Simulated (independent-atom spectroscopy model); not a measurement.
AlN: photoelectron survey

Material: AlN, density 3.26 g/cm³ (nominal value). Simulated survey. Each area is atoms × Dirac-Hartree-Slater cross section × dipole angular factor (unpolarised light) × TPP-2M mean free path, with flat transmission and tabulated elemental binding energies, so there are no chemical shifts. The TPP-2M gap parameter is 6.2 eV. At this photon energy non-dipole terms are ignored and TPP-2M is extrapolated. Listed are full shells bound by more than 14 eV, with kinetic energy above 150 eV and area above 1 % of the strongest (a doublet is listed only if both partners pass the cuts on binding and kinetic energy, and then whole if its stronger partner passes 1 %); Auger lines and the 2s levels of N, O and F are left out, and shallow levels are bands in real solids.

Conditions: photon energy 2984.3 eV, 60° between source and analyser.

```tsv
binding energy (eV)	assignment	relative intensity
72.6	Al 2p	3.3
117.8	Al 2s	9.8
401.6	N 1s	15.6
1559.0	Al 1s	100.0
```

Q: How do the shares of the listed intensity compare with the atomic fractions?

A: Al: 87.9 % of the intensity, 50.0 % of the atoms; N: 12.1 % of the intensity, 50.0 % of the atoms. Subshell cross sections and mean free paths differ from peak to peak.
